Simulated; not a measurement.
ZnF2:
```
ZnF2
1.0
    4.80082     0.00000     0.00000
    0.00000     4.80082     0.00000
    0.00000     0.00000     3.17520
Zn F
2 4
Cartesian
  2.40041   2.40041   1.58760
  0.00000   0.00000   0.00000
  3.33960   3.33960   0.00000
  1.46122   1.46122   0.00000
  3.86164   0.93919   1.58760
  0.93919   3.86164   1.58760
```

Relaxed with PBE. Special points in fractions of this cell's reciprocal vectors: Γ (0.000, 0.000, 0.000); X (0.000, 0.500, 0.000); M (0.500, 0.500, 0.000); Z (0.000, 0.000, 0.500); R (0.000, 0.500, 0.500); A (0.500, 0.500, 0.500).

### Question
List the band energies nearest the valence-band maximum at these points for PBE in a plane-wave PAW code.

### Answer
In eV from the valence-band maximum; about four levels below and three above (degenerate sets whole), none deeper than 8.9 eV; points with the same levels are listed once.

```tsv
k	below	above
Γ	-0.86 -0.23 -0.23 -0.01	3.52 9.09 9.73 9.73
X	-0.55 -0.55 -0.30 -0.30	6.03 6.03 10.59 10.59
M	-1.02 -1.02 -0.25 -0.25	6.86 6.86 9.22 9.22
Z	-1.12 -1.12 -1.09 -1.09	8.11 8.11 11.80 11.80
R	-1.10 -1.10 0.00 0.00	8.56 8.56 10.34 10.34
A	-1.08 -1.08 -0.75 -0.75	7.95 7.95 11.52 11.52
```

Space group P4_2/mnm (rutile). The PBE relaxation kept the symmetry of its start.

Potentials: the later of the program's two PAW sets.
